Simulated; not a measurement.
Screening note. At an interface, oxygen moves towards the element that binds it most strongly. Formation energy per oxygen atom ranks the binary oxides, and the reference for it cancels in every difference.

The yardstick is α-quartz SiO2. Reaction per O atom: the row's oxide plus the reference's other element gives the reference oxide plus the row's element.

Methods, by column: ΔH_f: r²SCAN, 0 K, against the elements in the same set-up, no fitted corrections; the partner's electronegativity: pymatgen's element table.

Model phases, started by placing the elements on a structure type or from a typed cell, with no claim that they are known: 4H-BeO. Runs started from generated or typed cells of the structure named: SnO2; TiO2. No claim is made that these are known or stable phases: SiO2 (I-42d, tI12). Spin–orbit coupling is left out unless named. ΔH_f counts from the lowest computed solid of each element, oxygen or nitrogen as a molecular crystal: Be (P6_3/mmc), O (C2/m, antiferromagnetic), Si (Fd-3m), Sn (Fd-3m), Ti (P6/mmm, the ω phase, not the hcp metal usual at room temperature).

| crystal | ΔH_f (eV/atom) | atoms per O | electronegativity of the partner (Pauling) |
|---|---|---|---|
| SnO2 (rutile) | −1.842 | 1.500 | 1.96 |
| 4H-BeO | −2.955 | 2.000 | 1.57 |
| TiO2 (Pbca) | −3.294 | 1.500 | 1.54 |
| SiO2 (I-42d, tI12) | −2.989 | 1.500 | 1.90 |
| α-quartz SiO2, reference | −2.994 | 1.500 | 1.90 |

The figures follow from the printed values by these rules: energy per O = ΔH_f × atoms per O; reaction energy = reference − row (positive: the row is not reduced).

Compute energy per O and reaction energy for SnO2, showing the steps.


energy per O: −1.842 × 1.500 = −2.763 eV; reaction energy: (−4.491) − (−2.763) = −1.73 eV.

Rank all rows by reaction energy, most stable first.

The same steps for every row:

| crystal | energy per O (eV) | reaction energy (eV) |
|---|---|---|
| SnO2 (rutile) | −2.763 | −1.73 |
| 4H-BeO | −5.910 | 1.42 |
| TiO2 (Pbca) | −4.941 | 0.45 |
| SiO2 (I-42d, tI12) | −4.484 | −0.01 |
| α-quartz SiO2, reference | −4.491 | 0.00 |

By reaction energy (most stable first): 4H-BeO (1.42 ± 0.084), TiO2 (0.45 ± 0.065), α-quartz SiO2 (0.00 ± 0.065) ≈ SiO2 (I-42d, tI12) (−0.01 ± 0.065), SnO2 (−1.73 ± 0.065). The ± follows from allowances picked for this note (ΔH_f 0.04 eV/atom, 0.025 eV on the figure itself), carried to first order and added in quadrature, each row's own inputs moving alone; ≈ joins neighbours closer than their two ± added in quadrature. 2 of the 4 others clearly beat the reference on this figure.

Not reduced by the reference's element: 4H-BeO, TiO2 (the elements of such rows can in turn scavenge oxygen from α-quartz SiO2). Reduced: SnO2.

Lower oxides of the row's element, ternary and intermetallic products and entropy are ignored and can undo a positive result. Uncorrected formation energies carry the functional's error for the molecule, which cancels in the reaction energy. Phases over 50 meV/atom above the lowest one at hand were not drawn (by r²SCAN where it compared them, else by the largest value; a layered or molecular lowest phase counts only with a dispersion term); other phases could lie lower still. The rows are a sample and no shortlist: familiar crystals first, some related and some not, whatever their agreement with measurement; tables with many equal figures were not kept. Limits of the draw: ΔH_f under −0.1 eV/atom; for ΔH_f, runs without a dispersion term and no Mn. As a rule kept out of such tables: 4f compounds, open-shell compounds run without a Hubbard term, cells found unstable in the tests at hand, cells close to a higher symmetry, and runs set to a pressure or over 12 % in volume from the crystal's fullest run.
